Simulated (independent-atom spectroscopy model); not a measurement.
# Electron backscattering and penetration of DyFeC₂

Material: DyFeC₂, density 8.255 g/cm³ (from a DFT-relaxed cell). Monte Carlo simulation with 6000 electron tracks, free-atom Dirac elastic cross sections and the Joy-Luo stopping power; no straggling, secondaries or channelling.

Input settings:

```yaml
task: "sem"
elements: ["Dy", "Fe", "C"]
counts: [1, 1, 2]
density: 8.255   # g/cm^3
beam_energy: [2, 3, 7]   # keV
tilt: 70   # deg
```

Beam tilt 70° from the normal.

```tsv
beam (keV)	backscatter coefficient	mean exit energy / beam energy	depth holding 99 % of tracks (nm)	median deposition depth (nm)	radius holding 90 % of exits (nm)
2	0.58	0.76	30	5.7	19
3	0.60	0.78	54	11	33
7	0.60	0.81	190	44	120
```

Run: 0.33 s of CPU time on 1 thread of Intel(R) Xeon(R) Processor @ 2.60GHz (shared host), peak memory 0.87 GiB.
